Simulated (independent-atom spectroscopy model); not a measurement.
Model calculation of the refractive index n = 1 − δ + i β from Henke atomic scattering factors, independent atoms; the tables cover 30 eV to 30 keV.

The intended calculation: ZnFe, density 8.052 g/cm³, photon energy 12398.4 eV.

Question: This was typed. What does the program do?

```yaml
formula: ZnFe
density: 8.052   # g/cm3
photon_energy: 100000   # eV
```

Answer: It refuses the input: photon energy outside the tables. The typed 100000 eV is above 30 keV. The sound input gives δ = 1.004e-05 and β = 7.536e-07.
